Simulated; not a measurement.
hypothetical La (diamond)

```yaml
crystal:
  lattice:
    - [0.00000, 3.28162, 3.28162]
    - [3.28162, 0.00000, 3.28162]
    - [3.28162, 3.28162, 0.00000]
  atoms:
    - { symbol: La, position: [0.75000, 0.75000, 0.75000] }
    - { symbol: La, position: [0.50000, 0.50000, 0.50000] }
```

Level of theory: PBEsol (plane waves to 420 eV, PAW, scalar-relativistic). Harmonic phonons by density-functional perturbation theory on a 12×12×12 k mesh, in cm⁻¹ and rounded to 5; i marks imaginary ones, q is in fractions of the reciprocal vectors of the cell shown, and the three acoustic modes at Γ are left out. La is run without spin polarisation. La was placed on the diamond prototype; in this space group it isn't among the measured cells at hand, so it is a hypothetical phase, unless it forms under other conditions; the measured ambient cells at hand have space group No. 194 or 225. La was relaxed with its symmetry unable to fall. Nearest neighbours in this cell are 2.84 Å apart, closer than 0.75 of their covalent radii's sum; all the wavenumbers are unchecked at so short a distance.

Task: Does any mode at Γ, L = (0.5, 0.0, 0.0), X = (0.5, 0.5, 0.0) come out imaginary?

Result: Unstable at this level: the lowest mode is 60i cm⁻¹ at X = (0.5, 0.5, 0.0).

Task: List the wavenumbers at Γ, L = (0.5, 0.0, 0.0), X = (0.5, 0.5, 0.0), with degeneracies.

Result: 
| q | wavenumbers (cm⁻¹) |
|---|---|
| Γ | 195 (×3) |
| L = (0.5, 0.0, 0.0) | 40i (×2), 70, 125, 165 (×2) |
| X = (0.5, 0.5, 0.0) | 60i (×2), 110 (×2), 150 (×2) |
